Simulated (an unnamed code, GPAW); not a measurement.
SrFeO3: equilibrium volume by level of theory

**What was measured.** The equilibrium volume of SrFeO3 (Pm-3m) is reported as 11.42 Å³/atom (pmc:5394692, doi:10.1038/srep46184). The runs below try to reproduce it.

Space group Pm-3m (No. 221). a = 3.829 Å, b = 3.829 Å, c = 3.829 Å, α = 90.00°, β = 90.00°, γ = 90.00°
```json
{"atom": "Sr", "site": "1a", "symmetry": "m-3m", "x": "0.0000", "y": "0.0000", "z": "0.0000"}
{"atom": "Fe", "site": "1b", "symmetry": "m-3m", "x": "0.5000", "y": "0.5000", "z": "0.5000"}
{"atom": "O", "site": "3c", "symmetry": "4/mm.m", "x": "0.5000", "y": "0.5000", "z": "0.0000"}
```

| rung | level | program and potentials | cutoff (eV) | k mesh | smearing | task | core time | chip | equilibrium volume (Å³/atom) | miss | notes |
| --- | --- | --- | --- | --- | --- | --- | --- | --- | --- | --- | --- |
| GGA + dispersion | BLYP+D3(BJ) | unnamed code, unnamed-code PAW | 420 | 7 × 7 × 7 | fermi-dirac 0.05 | relaxation of cell and atoms | 15 s | Intel Xeon | 11.20 | -1.9 % | potentials made for PBE, which the unnamed code adapts in part |
| GGA + dispersion | BLYP+D4 | unnamed code, unnamed-code PAW | 420 | 7 × 7 × 7 | fermi-dirac 0.05 | relaxation of cell and atoms | 20 s | Intel Xeon | 11.29 | -1.1 % | potentials made for PBE, which the unnamed code adapts in part |
| LDA | LDA | unnamed code, unnamed-code PAW | 420 | 7 × 7 × 7 | fermi-dirac 0.05 | relaxation of cell and atoms | 26 s | Intel Xeon | 10.37 | -9.2 % | potentials made for PBE, which the unnamed code adapts in part |
| GGA | PBEsol | unnamed code, unnamed-code PAW | 420 | 7 × 7 × 7 | fermi-dirac 0.05 | relaxation of cell and atoms | 26 s | Intel Xeon | 10.78 | -5.6 % | potentials made for PBE, which the unnamed code adapts in part |
| GGA | BLYP | unnamed code, unnamed-code PAW | 420 | 7 × 7 × 7 | fermi-dirac 0.05 | relaxation of cell and atoms | 34 s | Intel Xeon | 11.79 | +3.2 % | potentials made for PBE, which the unnamed code adapts in part |
| GGA | PBEsol | GPAW, PAW data sets generated for this functional | 800 | 6 × 6 × 6 | fermi-dirac 0.05 | equation of state | — | Intel Xeon | 10.96 | -4.0 % | moment up to 3.72 μB a cell |

Times are single runs on shared hosts, so they are rough; meshes, cutoffs and the tasks' sizes weigh on the time. All rows: collinear spin, ferromagnetic start. Smearing widths are in eV. For a metal such meshes aren't converged. Meshes differ between rows, which moves values too. Meshes are those of the run's cell of 5 atoms unless a note names another. Relaxations start from the cell shown or near it and stop with a little pressure left. The cell shown, of 11.23 Å³ an atom, is the runs' start and not the measured value. Misses use the values as printed. Runs on faulty files, with rough fits or with known faults for this quantity aren't shown. PBE isn't shown for this crystal. No row holds spin-orbit coupling.

By rung: LDA 10.37; GGA + dispersion 11.20 to 11.29; GGA 10.78 to 11.79 (Å³/atom). Measured: 11.42 Å³/atom (pmc:5394692, doi:10.1038/srep46184). Closest is BLYP+D4 (-1.1 %). The runs are for a static lattice, while measurements hold temperature and zero-point motion.
